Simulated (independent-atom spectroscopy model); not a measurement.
Calculated for a thin film: kinematic factor at the mean atomic weight, Rutherford cross section in the laboratory frame with L'Ecuyer screening, area = atoms × cross section. Energy loss, isotope splitting and nuclear resonances are left out, resolution is ideal, and atoms about as light as the ion give no peak. Conditions: 2.3 MeV ⁴He ions, scattering angle 170°.

Task: Which composition gives this spectrum?

```
energy (keV)  relative intensity
        1848                26.7
        1997                30.0
        2069               100.0
```

In this model the signal per atom, relative to the largest, is 0.267 for the peak at 1848, 0.601 for the peak at 1997, 1.00 for the peak at 2069.

A. Sm₂Cd₃Ge
B. Sm₂CdGe₂
C. Sm₂CdGe
D. Sm₂Cd₃Ge₄

Result: B. Assignments: 1848 Ge, 1997 Cd, 2069 Sm. Intensity over signal per atom gives Ge 26.7/0.267 ≈ 100, Cd 30.0/0.601 ≈ 50, Sm 100.0/1.00 ≈ 100, in the ratio 2 : 1 : 2.
